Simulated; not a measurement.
# Is this SiBBr structure a true minimum?

The structure comes from a generated guess, relaxed at this level; another structure or a mixture of phases may lie lower.

Level of theory: DFT PBE, scalar-relativistic, plane waves, PAW. Settings: cutoff 420 eV, Γ-centred mesh 12×12×4 on the computed 6-atom cell, Gaussian smearing of 0.10 eV; no spin polarisation.

The cell below (6 atoms, space group P-3m1 (No. 164)) is relaxed within its symmetry.

```
Si B Br
1.0
     3.52664    0.00000    0.00000
    -1.76332    3.05416    0.00000
     0.00000    0.00000   10.23243
Si B Br
2 2 2
Direct
  0.33333 0.66667 0.09721
  0.66667 0.33333 0.90279
  0.33333 0.66667 0.86555
  0.66667 0.33333 0.13445
  0.66667 0.33333 0.33629
  0.33333 0.66667 0.66371
```

For the test a repeat of it with 12 atoms (edges 3.53, 6.11, 10.23 Å) was strained at random (σ = 1.5 % a component), the atoms were moved at random (σ = 0.15 Å), and all was relaxed again on a coarse 6×4×2 mesh (in the run’s order of axes) with 0.20 eV smearing, with no symmetry imposed.

No dispersion correction is applied, so the spacing and binding between layers, chains or molecules are poorly described.

Task: Is the structure stable against such a distortion?

Result: It doesn't return. The energy falls by 118 meV/atom on that mesh, the volume changes by 1.3 %, and the end has space group P1 (No. 1) at a loose tolerance. Relaxed again on a 10×10×4 mesh with 0.02 eV smearing, the new structure lies 122 meV/atom below the first (mesh in the axes of the run's cell; the cell below is made exact in the group named). Space group P1 (No. 1), triclinic, a = 3.564 Å, b = 3.568 Å, c = 10.211 Å, α = 88.6°, β = 89.6°, γ = 60.0°. Si on its first site is surrounded by 3 B at 2.05–2.13 Å, 1 B at 2.37 Å, 1 Br at 2.62 Å and 2 Si at 2.66 Å; Si on its second site has 3 B at 2.05–2.13 Å, 1 B at 2.37 Å, 1 Br at 2.61 Å and 2 Si at 2.66 Å; B on its first site has 3 Si at 2.05–2.13 Å, 1 Br at 2.10 Å and 1 Si at 2.37 Å; Br on its first site has 1 B at 2.10 Å and 1 Si at 2.62 Å; 2 more sites not described.

```
Si B Br
1.0
     3.56391    0.00000    0.00000
     1.78179    3.09161    0.00000
     0.06893    0.25699   10.20711
Si B Br
2 2 2
Cartesian
  3.4615 1.9674 9.2324
  1.6090 1.3813 0.9749
  3.3516 2.4476 1.2738
  1.6408 0.9012 8.9334
  2.2345 1.4149 6.9900
  3.9464 1.9333 3.2169
```

Wall time of the runs, where recorded: PBE single point (12 atoms), 14 s; PBE cell relaxation (3 runs, 6 to 12 atoms), 76 s to 4.6 min each. They ran on one thread of Arm Neoverse V1. Launch command: `dft run input.yaml --threads 1 --pin off --max-ram 2048MiB --backend cpu --events-out ev --progress --plain --runs-dir out`. Each time covers all that its run computed. The hosts were shared, so the times are rough. The program was a development build.
